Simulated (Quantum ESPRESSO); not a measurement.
# Quadrupole interaction in InHO2

```
InHO2
1.0
    4.52393     0.00000     0.00000
    0.00000     5.28058     0.00000
    0.00000     0.00000     3.28851
In H O
2 2 4
Direct
  0.50000   0.50000   0.50000
  0.00000   0.00000   0.00000
  0.50000   0.00000   0.50000
  0.00000   0.50000   0.00000
  0.27966   0.86937   0.50000
  0.72034   0.13063   0.50000
  0.77966   0.63063   0.00000
  0.22034   0.36937   0.00000
```
The geometry is a computed Materials Project entry, not a measured one. It is InHO2 in Pnnm; whether this form has been observed was not checked. Stability against distortions was not tested.

Computed: field gradients by the PAW reconstruction of the field gradient on a scalar-relativistic PBE ground state (a modified build of Quantum ESPRESSO, JTH datasets), 30 Ha, k-mesh 5×4×7 through Γ.

```json
[
 {"site": "In (atoms 1, 2)", "site symmetry": "2/m", "Vzz (10²¹ V/m²)": "-3.37", "η_Q": "0.62", "∣C_Q∣ (MHz)": "62.8 (¹¹⁵In)"},
 {"site": "H (atoms 3, 4)", "site symmetry": "2/m", "Vzz (10²¹ V/m²)": "0.24", "η_Q": "0.51", "∣C_Q∣ (MHz)": "0.016 (²H)"},
 {"site": "O (atoms 5, 6, 7, 8)", "site symmetry": "m", "Vzz (10²¹ V/m²)": "1.55", "η_Q": "0.08", "∣C_Q∣ (MHz)": "0.96 (¹⁷O)"}
]
```

Quadrupole moments taken as inputs (sizes, barn, from the tables of PySCF and pymatgen): ¹¹⁵In 0.77, ²H 0.00286, ¹⁷O 0.0256.

Convention: |Vzz| is the largest principal value, η_Q = (Vxx − Vyy)/Vzz, |C_Q| = |eQVzz/h|. Cores are frozen. Against all-electron runs on small test molecules, this scheme's |Vzz| missed by −17 % on In, −3 to +1 % on H, −2 to +6 % on O. Spin–orbit coupling is left out, a limit on In.
